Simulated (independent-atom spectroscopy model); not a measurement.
Model calculation of the specular X-ray reflectivity by Parratt recursion with Névot-Croce roughness and Henke factors; no beam divergence or background; θ is the grazing angle of incidence, not 2θ. Photon energy 17479.3 eV (λ = 0.7093 Å).

Question: A film of Hf lies on SiO₂ (density 2.2 g/cm³, roughness 0.96 nm). What thickness, density and surface roughness give this curve?

(θ (°), log₁₀ R): (0.070, -0.03), (0.090, -0.04), (0.110, -0.05), (0.130, -0.06), (0.150, -0.08), (0.170, -0.11), (0.190, -0.17), (0.210, -0.39), (0.230, -0.86), (0.250, -0.96), (0.270, -1.62), (0.290, -1.32), (0.310, -1.54), (0.330, -2.15), (0.350, -1.83), (0.370, -1.84), (0.390, -2.33), (0.410, -2.42), (0.430, -2.18), (0.450, -2.34), (0.470, -2.76), (0.490, -2.67), (0.510, -2.54), (0.530, -2.72), (0.550, -3.01), (0.570, -2.94), (0.590, -2.86), (0.610, -3.01), (0.630, -3.22), (0.650, -3.18), (0.670, -3.14), (0.690, -3.25), (0.710, -3.40), (0.730, -3.40), (0.750, -3.38), (0.770, -3.46), (0.790, -3.57), (0.810, -3.60), (0.830, -3.60), (0.850, -3.65), (0.870, -3.73), (0.890, -3.77), (0.910, -3.78), (0.930, -3.83), (0.950, -3.88), (0.970, -3.93), (0.990, -3.95), (1.010, -3.99), (1.030, -4.03), (1.050, -4.07), (1.070, -4.10), (1.090, -4.13), (1.110, -4.17), (1.130, -4.21), (1.150, -4.24), (1.170, -4.27), (1.190, -4.31), (1.210, -4.34), (1.230, -4.37), (1.250, -4.40)

Answer: The curve was made with thickness 23.8 nm, density 12 g/cm³ and roughness 0.12 nm. In a fit the fringe spacing fixes the thickness, the fringe contrast, and the critical angle where the film's is the higher one, the density, and the decay at high angle the roughness. Three successive clear minima on this grid, from 0.47° to 0.63°, give λ/(2Δsin θ) ≈ 25 nm without a refraction correction.
